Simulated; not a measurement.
The start is a relaxed TiCo cell displaced along its unstable phonon at q = (½, 0, 0) of its primitive reciprocal cell (77i cm⁻¹), largest move 0.15 Å. The structure is fully relaxed (lattice and positions, P = 0) with PBE (plane waves to 420 eV, PAW, scalar-relativistic). The first steps use a coarse 5×10×6 k-mesh.

Input geometry:
```
TiCo
1.0
    7.52469     0.00000     0.00000
   -1.88117     3.25828     0.00000
    0.00000     0.00000     5.25037
Ti Co
4 4
Direct
  0.33333   0.37320   0.32074
  0.83333   0.29346   0.32074
  0.16667   0.70654   0.67926
  0.66667   0.62680   0.67926
  0.33333   0.36539   0.84201
  0.83333   0.30128   0.84201
  0.16667   0.69872   0.15799
  0.66667   0.63461   0.15799
```

| Quantity | Result |
|---|---|
| Largest initial force | 0.18 eV/Å, on Ti1, Ti2, Ti3, Ti4 (atoms numbered as listed) |
| Relative to the parent | It does not go back: it reaches Pmmn (No. 59), 0.41 eV/atom below the parent |
| Shortest distances (start → end) | The closest pairs of elements (up to four, under 3.6 Å), start → end: Co–Ti 2.31 → 2.43 Å; Co–Co 2.73 → 2.81 Å; Ti–Ti 2.87 → 2.97 Å |
| Band gap at the end | zero (metallic) |
| Optimiser moves | 18 |

It ends as:

Space group Pmmn, origin choice 1 (No. 59); a = 3.0284 Å, b = 3.3547 Å, c = 5.3912 Å, α = β = γ = 90.00°

```tsv
atom	site	symmetry	x	y	z
Ti	2a	mm2	0.0000	0.0000	0.6785
Co	2a	mm2	0.0000	0.0000	0.1551
```

Final values are on a 15×14×9 k-mesh of the relaxed cell. No spin polarisation in the result. A magnetic state may lie lower.

The run could not lose the symmetry of its start: the end is stationary, and may be a saddle point rather than a minimum.

The relaxed structure here is a generated cell of TiCo: the first start was made by placing the elements on the sites of a structure type, and the end was not matched to a known phase here, so it may be hypothetical. Known forms of TiCo include space group No. 221.
